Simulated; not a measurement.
As$_{2}$S$_{3}$ (P-1), relaxed with PBE (plane waves, PAW): a = 5.922 Å, b = 9.091 Å, c = 11.213 Å, α = 98.15°, β = 99.54°, γ = 90.06°.

* **gap (eV)**: 2.04

Question: The same phase is relaxed and computed with r²SCAN in the same code. What are the cell and these values now?

Answer: a = 5.8151 Å, b = 8.9690 Å, c = 10.5997 Å, α = 78.81°, β = 76.80°, γ = 89.93°.

- gap (eV) = 2.19

Relaxed far from the usual cell of the phase: As2S3, P-1 (Pearson symbol aP20) with PBE. Standing as an ambient phase not checked: As2S3, P-1 (Pearson symbol aP20). Weakly bound layers, chains or molecules computed without a dispersion correction, so cells and soft constants are ill determined: As2S3, P-1 (Pearson symbol aP20) with PBE; As2S3, P-1 (Pearson symbol aP20) with r²SCAN. All cells were relaxed under the symmetry of their starts (and spin orders); stability against distortions was not tested throughout. Scalar-relativistic: spin–orbit coupling is off unless named, which matters more the heavier the elements.

Potentials: the later of the program's two PAW sets.

The program is a plane-wave DFT code.
